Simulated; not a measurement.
A starting guess for ScOF:

```
CELL_PARAMETERS angstrom
      5.24778     0.00000     0.00000
      0.00000     5.05623     0.00000
      0.00000     0.00000     5.06521
ATOMIC_POSITIONS crystal
  Sc 0.03000 0.26700 0.25000
  Sc 0.97000 0.73300 0.75000
  Sc 0.53000 0.73300 0.25000
  Sc 0.47000 0.26700 0.75000
  F  0.36100 0.06800 0.10600
  F  0.63900 0.93200 0.60600
  F  0.86100 0.93200 0.10600
  F  0.13900 0.06800 0.60600
  O  0.22900 0.53700 0.00000
  O  0.77100 0.46300 0.50000
  O  0.72900 0.46300 0.00000
  O  0.27100 0.53700 0.50000
```

**Question.** What pressure and largest force component does DFT-r²SCAN with PAW potentials find here?

**Answer.** -1.7 GPa and 5.08 eV/Å.

**Question.** Cell and atoms are relaxed under the start's symmetry. What changes?

**Answer.** The volume grows by 0.1 % and the energy changes by -165 meV/atom; space group Pca2_1. Structure at the end of this first relaxation, on a 5×5×5 k-mesh:
```
CELL_PARAMETERS angstrom
      5.19420     0.00000     0.00000
      0.00000     5.03987     0.00000
      0.00000     0.00000     5.14040
ATOMIC_POSITIONS crystal
  Sc 0.02448 0.30445 0.24197
  Sc 0.97552 0.69555 0.74197
  Sc 0.52448 0.69555 0.24197
  Sc 0.47552 0.30445 0.74197
  F  0.36752 0.06265 0.12640
  F  0.63248 0.93735 0.62640
  F  0.86752 0.93735 0.12640
  F  0.13248 0.06265 0.62640
  O  0.24399 0.53592 0.98763
  O  0.75601 0.46408 0.48763
  O  0.74399 0.46408 0.98763
  O  0.25601 0.53592 0.48763
```

The starting cell was typed in or built by geometry, so this is a hypothetical polymorph of ScOF, not its measured structure. The cell was relaxed with r²SCAN under the symmetry of its start; its stability against distortions is not shown here. The run is not spin-polarised.

Potentials: the earlier of the program's two PAW sets. The files were generated under PBE; for other functionals the program regenerates the frozen cores, and for LDA and PBEsol the local potential too.
